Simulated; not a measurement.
**RbLaS2, vacancy hop by nudged elastic band**

Launch command:

```bash
dft run input.yaml --threads 4 --pin off --max-ram 8192MiB --backend cpu --events-out ev --progress --plain --runs-dir out
```

Input:

```yaml
crystal:
  lattice:
    - [8.6833795, -5.8e-07, -1.9e-07]
    - [-4.34168925, 7.52002753, -7.0e-08]
    - [-2.17084462, 1.25333818, 7.72461502]
  atoms:
    - { symbol: La, position: [0.25452851, 0.25436658, 0.49742837] }
    - { symbol: S, position: [0.11893095, 0.38779217, 0.70239486] }
    - { symbol: S, position: [0.38357162, 0.11464637, 0.30168018] }
    - { symbol: Rb, position: [-0.00463379, -0.0029144, 0.00150277] }
    - { symbol: La, position: [0.24880007, 0.75120317, 0.49890783] }
    - { symbol: S, position: [0.11604011, 0.88277966, 0.70129665] }
    - { symbol: S, position: [0.3833421, 0.61618917, 0.29670997] }
    - { symbol: Rb, position: [0.00063617, 0.4986675, -0.00454576] }
    - { symbol: La, position: [0.74901575, 0.24865132, 0.49739199] }
    - { symbol: S, position: [0.61633765, 0.381953, 0.70002977] }
    - { symbol: S, position: [0.88444011, 0.11840602, 0.29512004] }
    - { symbol: Rb, position: [0.49726137, 0.00288052, -0.00071812] }
    - { symbol: La, position: [0.74677435, 0.74460928, 0.50129046] }
    - { symbol: S, position: [0.6190289, 0.88394606, 0.70345337] }
    - { symbol: Rb, position: [0.4957769, 0.49578953, 0.00407768] }
kpoints:
  mp_grid: { grid: [2, 2, 2] }
magnetization:
  spin_polarized: false
scf:
  occupations: { method: gaussian, width: 0.1 }
hamiltonian:
  pseudopotentials: { kind: paw }
  xc: pbe
basis:
  ecutwfc: 420
neb:
  images: 5
  relax_end_points: true
  climbing: true
  f_tol: 0.05
  max_iterations: 40
  order_check: false
  final_atoms:
    - { symbol: La, position: [0.25452851, 0.25436658, 0.49742837] }
    - { symbol: S, position: [0.11893095, 0.38779217, 0.70239486] }
    - { symbol: S, position: [0.38357162, 0.11464637, 0.30168018] }
    - { symbol: Rb, position: [-0.00463379, -0.0029144, 0.00150277] }
    - { symbol: La, position: [0.24880007, 0.75120317, 0.49890783] }
    - { symbol: S, position: [0.11604011, 0.88277966, 0.70129665] }
    - { symbol: S, position: [0.3833421, 0.61618917, 0.29670997] }
    - { symbol: Rb, position: [0.00063617, 0.4986675, -0.00454576] }
    - { symbol: La, position: [0.74901575, 0.24865132, 0.49739199] }
    - { symbol: S, position: [0.88480501, 0.61686309, 0.29944883] }
    - { symbol: S, position: [0.88444011, 0.11840602, 0.29512004] }
    - { symbol: Rb, position: [0.49726137, 0.00288052, -0.00071812] }
    - { symbol: La, position: [0.74677435, 0.74460928, 0.50129046] }
    - { symbol: S, position: [0.6190289, 0.88394606, 0.70345337] }
    - { symbol: Rb, position: [0.4957769, 0.49578953, 0.00407768] }
```

Origin of the cell: a database entry, scaled a little.

The cell is 2×2×1 cells of RbLaS2 with one S taken out; atom 10 (S) hops into the empty site, 3.99 Å away before the end points are relaxed. All atoms were shaken by about 0.02 Å first.

Output (shortened):

```
SCF iter   1: F=—  HF=-44409.926479 eV  Δρ=3.08e-3  dr2=2.34e-1
SCF iter   2: F=—  HF=-44409.870509 eV  Δρ=1.72e-3  dr2=6.58e-2  defer=69
SCF iter   3: F=—  HF=-44409.859827 eV  Δρ=1.10e-3  dr2=1.25e-2  defer=69
[… 5 lines left out …]
SCF iter   9: F=—  HF=-44409.856452 eV  Δρ=8.16e-6  dr2=8.52e-7  defer=69
SCF iter  10: F=—  HF=-44409.856452 eV  Δρ=3.50e-6  dr2=1.58e-7  defer=69
SCF iter  11: F=-44409.856452 eV  HF=-44409.856452 eV  Δρ=1.39e-6  dr2=1.78e-8
NEB iter   1: max|band force component| = 7.345e0 eV/Å  barrier→ = 4.6804 eV  barrier← = 4.6804 eV  Δτ_max = 0.2000 Å  (77 SCF iters)
NEB iter   2: max|band force component| = 2.513e0 eV/Å  barrier→ = 2.2453 eV  barrier← = 2.2453 eV  Δτ_max = 0.1734 Å  (49 SCF iters)
NEB iter   3: max|band force component| = 1.189e0 eV/Å  barrier→ = 1.6804 eV  barrier← = 1.6804 eV  Δτ_max = 0.0869 Å  (46 SCF iters)
NEB iter   4: max|band force component| = 2.760e-1 eV/Å  barrier→ = 1.4896 eV  barrier← = 1.4896 eV  CI = image 3  Δτ_max = 0.0426 Å  (44 SCF iters)
NEB iter   5: max|band force component| = 1.157e-1 eV/Å  barrier→ = 1.4697 eV  barrier← = 1.4697 eV  CI = image 3  Δτ_max = 0.0257 Å  (40 SCF iters)
NEB iter   6: max|band force component| = 3.932e-2 eV/Å  barrier→ = 1.4632 eV  barrier← = 1.4632 eV  CI = image 3  Δτ_max = 0.0000 Å  (37 SCF iters)
--- NEB band (7 images, 6 band iterations, 293 SCF iterations, 73 more in tests of the images' electronic states and relaxations of end points) ---
  forward barrier  = 1.463207 eV
  backward barrier = 1.463208 eV
  lagrangian_above_aufbau_ev (what the smearing adds, to first order; not taken off the barriers): saddle image -0.013919 eV, end points -0.012703 and -0.012693 eV
  climbing image's point = of an order that was not read
  energies are F+E_penalty+E_count in eV, relative to image 0
  image     s (Å)  Δ vs image 0  max|band force component| (eV/Å)
      0    0.0000      0.000000                                 —
      1    0.7271      0.398147                          3.204e-2
      2    1.4542      1.146676                          3.932e-2
  *   3    2.1812      1.463207                          2.819e-2
      4    2.9083      1.146850                          3.927e-2
      5    3.6354      0.398457                          3.186e-2
      6    4.3625     -0.000001                                 —
```

The converged band:

```csv
image,path over all atoms (Å),ΔF (eV),S x,y,z (Å)
0,0.00,0.000,2.18,3.77,5.35
1,0.73,0.398,2.47,3.94,4.90
2,1.45,1.147,2.82,4.14,4.39
3,2.18,1.463,3.25,4.38,3.86
4,2.91,1.147,3.69,4.63,3.33
5,3.64,0.398,4.04,4.83,2.82
6,4.36,0.000,4.33,5.00,2.37
```

Relaxed start, forces in eV/Å:

```xyz
15
Lattice="8.683 0.000 0.000 -4.342 7.520 0.000 -2.171 1.253 7.725" Properties=species:S:1:pos:R:3:forces:R:3 pbc="T T T" image=0
La   -0.004    2.505    3.848   -0.001   -0.001    0.001
S    -2.188    3.766    5.361    0.001    0.000    0.000
S     2.179    1.245    2.346   -0.001    0.000   -0.001
Rb    0.016    0.009    0.004   -0.001   -0.001    0.000
La   -2.133    6.288    3.894    0.001    0.000    0.000
S    -4.344    7.501    5.346   -0.001    0.001    0.000
S    -0.005    5.022    2.343   -0.001    0.000    0.000
Rb   -2.173    3.758   -0.018    0.000    0.000    0.001
La    4.339    2.458    3.894    0.001    0.001    0.001
S     2.183    3.766    5.346   -0.001    0.001    0.000
S     6.499    1.248    2.343    0.000    0.000   -0.001
Rb    4.330    0.003    0.017    0.001    0.000   -0.001
La    2.129    6.287    3.887    0.001   -0.001    0.000
S     0.000    7.516    5.386    0.000    0.000    0.000
Rb    2.167    3.736    0.003    0.001    0.001    0.001
```

Highest image (3), forces in eV/Å:

```xyz
15
Lattice="8.683 0.000 0.000 -4.342 7.520 0.000 -2.171 1.253 7.725" Properties=species:S:1:pos:R:3:forces:R:3 pbc="T T T" image=3
La    0.090    2.563    3.698   -0.012    0.027    0.006
S    -2.019    3.654    5.388    0.016    0.017   -0.009
S     2.213    1.091    2.389   -0.028   -0.006    0.000
Rb    0.086    0.014   -0.067   -0.004    0.002   -0.002
La   -2.264    6.206    4.022    0.012   -0.027   -0.006
S    -4.387    7.678    5.331    0.028    0.005    0.000
S    -0.155    5.115    2.333   -0.016   -0.017    0.009
Rb   -2.115    3.767   -0.262   -0.006   -0.006   -0.007
La    4.577    2.110    3.885   -0.009    0.028   -0.009
S     3.255    4.385    3.861    0.000    0.000    0.000
S     6.686    1.386    2.075   -0.014   -0.011   -0.006
Rb    4.252   -0.018    0.063    0.004   -0.002    0.002
La    1.932    6.659    3.835    0.009   -0.028    0.009
S    -0.177    7.383    5.645    0.014    0.011    0.006
Rb    2.112    3.749    0.257    0.006    0.006    0.007
```

Relaxed end, forces in eV/Å:

```xyz
15
Lattice="8.683 0.000 0.000 -4.342 7.520 0.000 -2.171 1.253 7.725" Properties=species:S:1:pos:R:3:forces:R:3 pbc="T T T" image=6
La   -0.041    2.481    3.827    0.001    0.000    0.001
S    -2.169    3.747    5.377    0.000    0.001    0.000
S     2.170    1.268    2.375    0.000    0.000   -0.001
Rb    0.008   -0.007   -0.022    0.000    0.000    0.000
La   -2.171    6.264    3.872    0.001    0.000    0.000
S    -4.353    7.524    5.375   -0.001    0.000    0.000
S     0.013    5.003    2.359    0.000    0.000    0.001
Rb   -2.171    3.779   -0.008    0.000    0.000    0.000
La    4.380    2.482    3.833    0.001   -0.001    0.000
S     4.326    5.003    2.375    0.001   -0.001   -0.001
S     6.510    1.252    2.335   -0.002    0.001    0.000
Rb    4.323   -0.013   -0.008   -0.001    0.000    0.000
La    2.170    6.311    3.827    0.000   -0.001    0.001
S     0.011    7.520    5.377   -0.001    0.001    0.000
Rb    2.169    3.758    0.013    0.000    0.000    0.000
```

Barrier of this path: 1.46 eV forwards, 1.46 eV backwards, after 6 band iterations.

Caveats: no spin-orbit coupling, though heavy elements are present; the k mesh is coarse if the cell is a metal; a small cell with a neutral vacancy and no spin, whose shape can make like sites unlike; the cell is held at a rescaled volume, and strain moves barriers; the hop was drawn among near neighbours and need not be the easiest path; few images and a loose tolerance, and neither the top nor the ends were tested for their order.

Time: 5.8 min on 4 threads of Arm Neoverse V1, on a shared host, peak memory 2.6 GiB, from the program's own first density.
